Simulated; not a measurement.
Input:

Input:
```yaml
crystal:
  lattice:
    - [3.833007915, 0.0, 0.0]
    - [-1.9165039575, 3.3530123508, 0.0]
    - [0.0, 0.0, 53.0]
  periodic: [true, true, false]
  atoms:
    - { symbol: Si, position: [0.3333333333, 0.6666666667, 0.4038147164] }
    - { symbol: Si, position: [0.6666666667, 0.3333333333, 0.4181545806] }
    - { symbol: Si, position: [0.6666666667, 0.3333333333, 0.4627852782] }
    - { symbol: Si, position: [0.0, 0.0, 0.4776689902] }
    - { symbol: Si, position: [0.0, 0.0, 0.5223310098] }
    - { symbol: Si, position: [0.3333333333, 0.6666666667, 0.5372147218] }
    - { symbol: Si, position: [0.3333333333, 0.6666666667, 0.5818454194] }
    - { symbol: Si, position: [0.6666666667, 0.3333333333, 0.5961852836] }
    - { symbol: H, position: [0.3333333333, 0.6666666667, 0.3754193231] }
    - { symbol: H, position: [0.6666666667, 0.3333333333, 0.6245806769] }
kpoints:
  mp_grid: { grid: [12, 12, 1] }
basis: { xc_grid: 2 }
hamiltonian:
  xc: pbe
  pseudopotentials: { kind: paw }
scf:
  occupations: { method: gaussian, width: 0.005 }
relax:
  f_tol: 0.005
  max_steps: 150
output:
  eigenvalues: true
  stress: true
  write_potential: true
  volumetric_format: []
```

Output (shortened):

```
WARN output.stress: scf.convergence.dr2_threshold = 2.5e-8 eV (the default of a walk held to its f_tol) is looser than the 1e-9 eV advised for a printed stress …
Pseudopotential: Si, paw, valence charge 4
Pseudopotential: H, paw, valence charge 1
Functional definition: PBE
Crystal: 10 atoms, lattice volume = 681.163 Å³
Basis set: ecut = 420 eV, 13329 PW (Γ), exchange–correlation on 54×54×720 points (8 copies of the dense FFT grid, shifted against one another)
Bands: 27, of which v1, the nominal top of the filled ones, is band 17 counted from 1 (16 counted from 0)
Symmetry: 4 space group operations
Space group: C2/m (ITA 12), of the structure as read, at distance tolerance 8.8e-5 Å
k-points: 43 of 144
SCF iter   1: F=—  HF=-5118.063069 eV  |F-HF|=—  |Δ(HF+E_count)|=         —  Δρ=1.41e-3  dr2=1.58e-1  ethr=1.77e-3  ⟨swp⟩=12.9  Hψ=10066  notcnv=0  defer=7
preconditioner: auto → Resta (q_TF=auto, 1.656 Å⁻¹)
SCF iter   2: F=—  HF=-5118.057352 eV  |F-HF|=—  |Δ(HF+E_count)|=   5.72e-3  Δρ=1.12e-3  dr2=1.19e-1  ethr=4.65e-4  ⟨swp⟩=4.4  Hψ=2442  notcnv=0  defer=135
SCF iter   3: F=—  HF=-5118.041506 eV  |F-HF|=—  |Δ(HF+E_count)|=   1.58e-2  Δρ=3.09e-4  dr2=6.80e-4  ethr=3.50e-4  ⟨swp⟩=3.3  Hψ=1709  notcnv=0  defer=135
SCF iter   4: F=—  HF=-5118.042235 eV  |F-HF|=—  |Δ(HF+E_count)|=   7.29e-4  Δρ=1.51e-4  dr2=3.27e-4  ethr=2.00e-6  ⟨swp⟩=4.7  Hψ=3249  notcnv=0  defer=135
SCF iter   5: F=—  HF=-5118.042322 eV  |F-HF|=—  |Δ(HF+E_count)|=   8.77e-5  Δρ=3.67e-5  dr2=1.12e-5  ethr=9.62e-7  ⟨swp⟩=3.2  Hψ=2217  notcnv=0  defer=135
SCF iter   6: F=—  HF=-5118.042335 eV  |F-HF|=—  |Δ(HF+E_count)|=   1.28e-5  Δρ=8.91e-6  dr2=1.66e-6  ethr=3.31e-8  ⟨swp⟩=3.4  Hψ=2398  notcnv=0  defer=135
SCF iter   7: F=-5118.042336 eV  HF=-5118.042336 eV  |F-HF|=9.80e-8  |Δ(HF+E_count)|=   3.21e-7  Δρ=3.11e-6  dr2=6.89e-8  ethr=1.84e-9  ⟨swp⟩=28.0  Hψ=13822  notcnv=0
SCF 1 converged in 7 iterations: F = -5118.042336 eV  dr2 = 6.89e-8
relax step   1: F+E_penalty+E_count = -5118.04233561 eV  Δ(F+E_penalty+E_count) = +0.000e0 eV  max|allowed force component| = 8.424e-2 eV/Å  Δτ_max = 0.0000 Å  (7 SCF iters, dr2 threshold 6.25e-7 eV, accepted)
Crystal: 10 atoms, lattice volume = 681.163 Å³
iter 1 solved again at ethr=1.05e-5 eV; its pass at ethr=3.10e-3 eV (dr2=3.58e-3 eV) is discarded
SCF iter   1: F=—  HF=-5118.044844 eV  |F-HF|=—  |Δ(HF+E_count)|=         —  Δρ=8.46e-4  dr2=3.58e-3  ethr=1.05e-5  ⟨swp⟩=3.7  Hψ=4982  notcnv=0  defer=154
preconditioner: auto → Resta (q_TF=auto, 1.656 Å⁻¹)
SCF iter   2: F=—  HF=-5118.044329 eV  |F-HF|=—  |Δ(HF+E_count)|=   5.15e-4  Δρ=3.71e-4  dr2=1.00e-3  ethr=1.05e-5  ⟨swp⟩=3.2  Hψ=1857  notcnv=0  defer=154
SCF iter   3: F=—  HF=-5118.044295 eV  |F-HF|=—  |Δ(HF+E_count)|=   3.36e-5  Δρ=2.00e-4  dr2=7.93e-4  ethr=2.94e-6  ⟨swp⟩=4.3  Hψ=2208  notcnv=0  defer=154
SCF iter   4: F=—  HF=-5118.044206 eV  |F-HF|=—  |Δ(HF+E_count)|=   8.91e-5  Δρ=3.10e-5  dr2=1.73e-5  ethr=2.33e-6  ⟨swp⟩=3.4  Hψ=1778  notcnv=0  defer=154
SCF iter   5: F=—  HF=-5118.044182 eV  |F-HF|=—  |Δ(HF+E_count)|=   2.40e-5  Δρ=1.20e-5  dr2=2.39e-6  ethr=5.08e-8  ⟨swp⟩=3.2  Hψ=2280  notcnv=0  defer=154
SCF iter   6: F=-5118.044182 eV  HF=-5118.044182 eV  |F-HF|=3.69e-8  |Δ(HF+E_count)|=   2.87e-7  Δρ=3.57e-6  dr2=1.03e-7  ethr=1.30e-9  ⟨swp⟩=25.3  Hψ=13758  notcnv=0
SCF 2 converged in 6 iterations: F = -5118.044182 eV  dr2 = 1.03e-7
relax step   2: F+E_penalty+E_count = -5118.04418169 eV  Δ(F+E_penalty+E_count) = -1.846e-3 eV  max|allowed force component| = 2.062e-2 eV/Å  Δτ_max = 0.0193 Å  (6 SCF iters, dr2 threshold 4.43e-7 eV, accepted)
Crystal: 10 atoms, lattice volume = 681.163 Å³
SCF iter   1: F=—  HF=-5118.044414 eV  |F-HF|=—  |Δ(HF+E_count)|=         —  Δρ=2.59e-4  dr2=3.36e-4  ethr=1.01e-5  ⟨swp⟩=3.0  Hψ=3166  notcnv=0  defer=154
preconditioner: auto → Resta (q_TF=auto, 1.656 Å⁻¹)
SCF iter   2: F=—  HF=-5118.044367 eV  |F-HF|=—  |Δ(HF+E_count)|=   4.72e-5  Δρ=1.19e-4  dr2=8.92e-5  ethr=9.87e-7  ⟨swp⟩=2.5  Hψ=2209  notcnv=0  defer=154
SCF iter   3: F=—  HF=-5118.044310 eV  |F-HF|=—  |Δ(HF+E_count)|=   5.66e-5  Δρ=5.53e-5  dr2=8.18e-5  ethr=2.62e-7  ⟨swp⟩=2.6  Hψ=1865  notcnv=0  defer=154
SCF iter   4: F=—  HF=-5118.044302 eV  |F-HF|=—  |Δ(HF+E_count)|=   8.74e-6  Δρ=1.01e-5  dr2=1.67e-6  ethr=2.40e-7  ⟨swp⟩=2.9  Hψ=1614  notcnv=0  defer=154
SCF iter   5: F=—  HF=-5118.044309 eV  |F-HF|=—  |Δ(HF+E_count)|=   7.57e-6  Δρ=3.86e-6  dr2=2.53e-7  ethr=4.90e-9  ⟨swp⟩=2.9  Hψ=2071  notcnv=0  defer=154
SCF iter   6: F=-5118.044309 eV  HF=-5118.044309 eV  |F-HF|=6.34e-9  |Δ(HF+E_count)|=   2.58e-8  Δρ=9.74e-7  dr2=6.20e-9  ethr=7.81e-11  ⟨swp⟩=19.6  Hψ=12700  notcnv=0
SCF 3 converged in 6 iterations: F = -5118.044309 eV  dr2 = 6.20e-9
relax step   3: F+E_penalty+E_count = -5118.04430908 eV  Δ(F+E_penalty+E_count) = -1.274e-4 eV  max|allowed force component| = 2.005e-3 eV/Å  Δτ_max = 0.0059 Å  (6 SCF iters, accepted)
WARN: The output density's exchange-correlation potential varies sharply where the density is thin …
the relaxation is at rest under the 4 symmetry operations that the run kept from its start: a minimum is not shown …
SCF converged after 6 iterations
Free energy (F): -5118.044309 eV
Harris-Foulkes:  -5118.044309 eV  (|F-HF|=6.34e-9)
Internal energy: -5118.044309 eV  (E = F + TS)
E sigma→0 (E₀):  -5118.044309 eV
Fermi energy:    -4.244722 eV
--- Per-component energies (eV) ---
  E_band       = -328.749769
  E_kinetic    = 348.174637
  E_local      = -72070.283203  (includes V_loc(G=0)·N_el)
  E_nonlocal   = 210.641256
  E_hartree    = 35799.697018
  E_xc         = -458.220463
  E_vxc        = -395.371242  (∫ρ·V_xc dr)
  E_paw        = -4103.529027  (= ΣΔE_a)
  E_vpaw       = -21.304351  (= ΣTr[D̂ρ^β])
  E_aug_tail   = -0.002391  (compensation charges beyond the density's cutoff)
  E_ewald      = 35155.477863
  E_smearing   =  0.000000  (= −TS)
  E_closure    = 0.000000  (closes the sum)
  Σ components = -5118.044309   (vs F -5118.044309, Δ=0.00e0)
  [band-id]    e_kinetic+e_local+e_nonlocal+2·e_hartree+e_vxc+e_vpaw+e_augmentation_tail = -328.751258   (vs E_band -328.749769, Δ=-1.49e-3)
--- Forces (eV/Å), atoms counted from 1 ---
  atom   1  Si     0.00000000     0.00195037     0.00062470
  atom   2  Si     0.00000000    -0.00087181    -0.00176563
  atom   3  Si     0.00000000     0.00200523     0.00118544
  atom   4  Si     0.00000000    -0.00160014    -0.00070115
  atom   5  Si     0.00000000     0.00160014     0.00070115
  atom   6  Si     0.00000000    -0.00200523    -0.00118544
  atom   7  Si     0.00000000     0.00087181     0.00176563
  atom   8  Si     0.00000000    -0.00195037    -0.00062470
  atom   9  H      0.00000000     0.00002497     0.00061298
  atom  10  H      0.00000000    -0.00002497    -0.00061298
  max |Σ_I F_I| component: 4.34e-19 eV/Å
--- 2D stress c σ (N/m, compression-positive) ---
        2.220780       0.000000       0.000000
        0.000000       0.540700       0.000000
        0.000000       0.000000       0.000000
  P = ½ c Tr σ = 1.3807 N/m
--- Band table (eV; the first three rows and the last of 43) ---
  k-point 0: bands = ["-16.3654", "-15.9669", "-15.3318", "-14.6144", "-11.3569", "-10.5190", "-9.0891", "-7.3472", "-5.7498", "-5.6633", "-5.5952", "-5.4991", "-5.4134", "-5.1298", "-5.0447", "-4.7902", "-4.7064", "-3.0283", "-2.8103", "-2.4499", "-2.1548", …
  k-point 1: bands = ["-16.2862", "-15.8886", "-15.2545", "-14.5368", "-11.3231", "-10.4934", "-9.0780", "-7.3721", "-6.4148", "-6.1267", "-5.8553", "-5.8259", "-5.5745", "-5.5189", "-5.3577", "-5.1691", "-4.8049", "-2.4972", "-2.3151", "-2.2075", "-1.9260", …
  k-point 2: bands = ["-16.0508", "-15.6559", "-15.0255", "-14.3070", "-11.2492", "-10.4472", "-9.1008", "-7.7330", "-7.4877", "-7.0508", "-6.8502", "-6.3651", "-6.2517", "-5.9369", "-5.6788", "-5.4821", "-5.0741", "-2.7260", "-2.4661", "-2.1089", "-1.8582", …
  k-point 42: bands = ["-14.3396", "-13.9985", "-13.4574", "-12.7919", "-12.0786", "-11.4053", "-10.8390", "-10.3588", "-8.7391", "-8.7227", "-8.3091", "-8.2070", "-8.0000", "-7.6815", "-7.3855", "-6.9444", "-6.2974", "-2.5998", "-2.5620", "-1.6522", …
  ° read free of the cell's end (the report's vacuum.weakly_bound_levels)
--- Relaxed structure (3 steps of the walk, 3 accepted, 0 SCFs on fresh bases) ---
  F+E_penalty+E_count = -5118.04430908 eV   max|allowed force component| = 2.005e-3 eV/Å
  cell:  # Å, volume = 681.1625 Å³
    - [3.833007915, 0.0, 0.0]
    - [-1.9165039575, 3.3530123508, 0.0]
    - [0.0, 0.0, 53.0]
  atoms:
    - { symbol: Si, position: [0.33494900486933643, 0.669898009738673, 0.4035555777560153] }
    - { symbol: Si, position: [0.6673153566408313, 0.33463071328166244, 0.41804662910085855] }
    - { symbol: Si, position: [0.667544107198964, 0.33508821439792774, 0.4626567305149785] }
    - { symbol: Si, position: [-6.326588100832658e-5, -0.00012653176201665316, 0.47767703895981867] }
    - { symbol: Si, position: [6.326588100832655e-5, 0.0001265317620166531, 0.5223229610401813] }
    - { symbol: Si, position: [0.33245589280103605, 0.6649117856020722, 0.5373432694850214] }
    - { symbol: Si, position: [0.33268464335916864, 0.6653692867183374, 0.5819533708991415] }
    - { symbol: Si, position: [0.6650509951306636, 0.33010199026132686, 0.5964444222439846] }
    - { symbol: H, position: [0.33509693667649926, 0.6701938733529986, 0.37516207832499865] }
    - { symbol: H, position: [0.6649030633235007, 0.32980612664700104, 0.6248379216750012] }
```

Cost: about 2.7 core-minutes (a rough figure) on shared cores.

This run is a variant of the relaxed cell: strain -1 % along x, +0 % along y, atoms relaxed.

The layer was typed in or built on a layer type; whether it exists free-standing was not checked. The strained cell keeps its size and symmetry.

Potentials: the later of the program's two PAW sets.

The program is a plane-wave DFT code.
